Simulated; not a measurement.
Sc$_{3}$InN (anti-perovskite)

```
CELL_PARAMETERS angstrom
      4.41593     0.00000     0.00000
      0.00000     4.41593     0.00000
      0.00000     0.00000     4.41593
ATOMIC_POSITIONS crystal
  Sc 0.50000 0.50000 0.00000
  Sc 0.00000 0.50000 0.50000
  Sc 0.50000 0.00000 0.50000
  In 0.00000 0.00000 0.00000
  N  0.50000 0.50000 0.50000
```

In this cell atom 5 (N, nearest neighbour Sc at 2.208 Å; its periodic images, 4.4 Å or more away, move with it) is moved by s along Cartesian [110], unit vector (0.707, 0.707, 0.000); all other atoms and the cell stay fixed.

All values below come from PBEsol (plane waves to 420 eV, PAW, scalar-relativistic). k mesh 9×9×9 (Γ-centred), Fermi-Dirac smearing 0.05 eV. Energies are smeared free energies. With partly filled bands, energies and forces of such displacements shift with the k mesh and the smearing. Sc3InN is run without spin polarisation. Sc3InN was relaxed with its symmetry unable to fall. The zero of ΔE is the undisplaced structure. The last digit holds for this mesh only.

```
s (Å)   ΔE (meV/cell)
------  -------------
-0.220          259.9
-0.176          166.6
-0.132           93.8
-0.088       withheld
-0.044           10.4
0.000             0.0
0.044            10.4
0.088        withheld
0.132            93.8
0.176           166.6
0.220           259.9
```

Problem. Fit an even polynomial form (powers 2, 4) to the given rows and predict ΔE at s = -0.088.

Solution. Least squares on the 9 given rows: ΔE = (5392)·s² + (-452.6)·s⁴, in meV/cell with s in Å; root-mean-square residual 0.02 meV/cell. At -0.088 the fit gives 41.7 meV/cell; the calculation gives 41.7 meV/cell, the same to the digits shown. The quadratic term alone would give 41.8 meV/cell.

(For displaced atoms, the force is minus the slope of the energy, and its curvature is a force constant, which sets phonon frequencies.)
